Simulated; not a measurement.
All numbers below come from an electronic-structure code, DFT PBE, scalar-relativistic, plane waves, PAW. Settings: cutoff 420 eV, Γ-centred meshes spaced at most about 0.3 Å⁻¹, and about 0.25 Å⁻¹ or finer for metals (2π included), Gaussian smearing. No spin polarisation.

These are static total energies at zero pressure.

Two relaxed structures of Zn2SnS3:

A.

```
CELL_PARAMETERS angstrom
6.27848 0.00000 0.00000
-3.13924 5.43732 0.00000
0.00000 0.00000 3.40001
ATOMIC_POSITIONS crystal
Zn 0.66667 0.33333 0.00000
Zn 0.33333 0.66667 0.00000
Sn 0.00000 0.00000 0.00000
S 0.00000 0.35831 0.50000
S 0.64169 0.64169 0.50000
S 0.35831 0.00000 0.50000
```

B.

```
CELL_PARAMETERS angstrom
6.63422 0.00000 0.00000
-3.31711 5.74540 0.00000
0.00000 0.00000 3.24502
ATOMIC_POSITIONS crystal
Zn 0.33333 0.66667 0.00000
Zn 0.66667 0.33333 0.00000
Sn 0.00000 0.00000 0.00000
S 0.50000 0.00000 0.50000
S 0.50000 0.50000 0.50000
S 0.00000 0.50000 0.50000
```

Question: Which form is favoured at zero pressure, and by what margin per atom?

Answer: A is lower, by 280 meV/atom. A has Zn and Sn ordered on tungsten carbide sites, space group P-62m (No. 189), 19.3 Å³/atom and no gap on its mesh; B has space group P6/mmm (No. 191), 20.6 Å³/atom and no gap. Counting S atoms around Sn and Zn (those within 1.25 times the shortest such distance or 1.15 times the sum of covalent radii, 1.27 where that leaves under three; the shortest distance is added where it exceeds 1.18 times the sum of covalent radii), A has Zn 6, Sn 6 and B has Zn 6, Sn 12 from 3.7 Å. The denser one is the lower, and pressure would at first widen the difference. In A, Zn has 6 S at 2.64 Å, 2 Zn at 3.40 Å, 3 Zn at 3.62 Å and 3 Sn at 3.62 Å; Sn is surrounded by 6 S at 2.82 Å, 2 Sn at 3.40 Å and 6 Zn at 3.62 Å; S is surrounded by 4 Zn at 2.64 Å and 2 Sn at 2.82 Å. In B, around Zn lie 6 S at 2.51 Å; Sn has 2 Sn at 3.25 Å and 12 S at 3.69 Å; around S lie 4 Zn at 2.51 Å, 6 S at 3.25–3.32 Å and 4 Sn at 3.69 Å. Both come from invented guesses.

The zero gap of P-62m, P6/mmm may come from the functional, which often closes small gaps. Cells relaxed within their symmetry can be saddle points.
